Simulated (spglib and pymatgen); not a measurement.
Space group Pm-3m (No. 221); a = 3.4398 Å, b = 3.4398 Å, c = 3.4398 Å, α = 90.00°, β = 90.00°, γ = 90.00°

```csv
atom,site,symmetry,x,y,z
Li,1a,m-3m,0.0000,0.0000,0.0000
Tl,1b,m-3m,0.5000,0.5000,0.5000
```

Question: How many optical modes are there at Γ, of which symmetry, and which show in IR and Raman spectra?

Answer: Point group m-3m, 2 atoms in the primitive cell, 6 modes. Γ = 2T1u. Acoustic: T1u. IR active: T1u. Raman active: none. Silent: none. (Labels as in phonopy's character tables, standard setting.)

Structure: Materials Project mp-934, relaxed with DFT. Worked out with spglib and pymatgen to 0.01 Å.
